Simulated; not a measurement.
Data:

TePd:
```
TePd
1.0
    1.92769    -5.30870     0.00000
    1.92769     5.30870     0.00000
    0.00000     0.00000     4.09613
Te Pd
2 2
Direct
  0.64083   0.35917   0.25000
  0.35917   0.64083   0.75000
  0.90044   0.09956   0.25000
  0.09956   0.90044   0.75000
```

This is the PBE-relaxed structure.

**Question.** All from DFT-PBE with PAW potentials, unless another level is named. Estimate the electronic character.

**Answer.** metallic (no gap).

**Question.** And the formation energy from the elements (no fitted shifts)?

**Answer.** -246 meV/atom.

**Question.** What about the density of states at the Fermi level?

**Answer.** 0.56 states/eV per atom (mean over ±0.08 eV).

Space group Cmcm. The start of the workflow was typed in or built on a structure type; neither database checked (COD, Materials Project) lists it. COD files the formula under space group No. 194. Whether it is the stable phase at ambient conditions was not checked. The PBE relaxation kept the symmetry of its start; whether a distortion lowers the energy is not shown. No spin polarisation was allowed. The references are the lowest solids computed at this level, not always the standard phases. Scalar-relativistic: spin–orbit coupling is off unless named, which matters more the heavier the elements.

Potentials: the later of the program's two PAW sets.
